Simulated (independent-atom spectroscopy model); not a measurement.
**X-ray fluorescence of CoP₂**

Material: CoP₂, density 5.111 g/cm³ (from a cell in the Crystallography Open Database). Calculated with the Sherman equation for a thick sample under monochromatic light: primary fluorescence only, ideal detector. Only a fixed set of main lines is modelled (Kα, Kβ; from Sc Lℓ, Lη, Lα, Lβ1-4,6,15, Lγ1-3; from Gd Mα and Mβ, which are rough), and Siegbahn partners within 80 eV are merged at their weighted mean. Lines under 1 keV or 0.3 % are left out.

Conditions: 40 keV photons, incidence 60°, take-off 40° from the surface.

```csv
energy (keV),assignment,relative intensity,depth (μm)
6.925,"Co Kα1,2",100.0,14
7.649,"Co Kβ1,3",17.7,18
```

The depth is the 1/e sampling depth of each line in this geometry.

No peak is listed for P: its lines are not excited, lie outside the range or fall under the cut.
